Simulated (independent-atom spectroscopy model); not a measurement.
# CaMn₃O₄: ion backscattering

Material: CaMn₃O₄, density 4.615 g/cm³ (from a DFT-relaxed cell). Simulated ion backscattering from a thin film (Rutherford cross sections with L'Ecuyer screening, mean atomic weights, no energy loss or resonances); ideal resolution, and atoms about as light as the ion give no peak.

Conditions: 2 MeV ⁴He ions, scattering angle 165°.

| energy (keV) | assignment | relative intensity | kinematic factor | cross section (b/sr) |
| --- | --- | --- | --- | --- |
| 732 | O | 12.2 | 0.3659 | 0.0757 |
| 1349 | Ca | 21.2 | 0.6743 | 0.525 |
| 1501 | Mn | 100.0 | 0.7505 | 0.827 |

Problem. How do the shares of the listed intensity compare with the atomic fractions?

Solution. Mn: 75.0 % of the intensity, 37.5 % of the atoms; Ca: 15.9 % of the intensity, 12.5 % of the atoms; O: 9.2 % of the intensity, 50.0 % of the atoms. The Rutherford cross section grows roughly as Z².
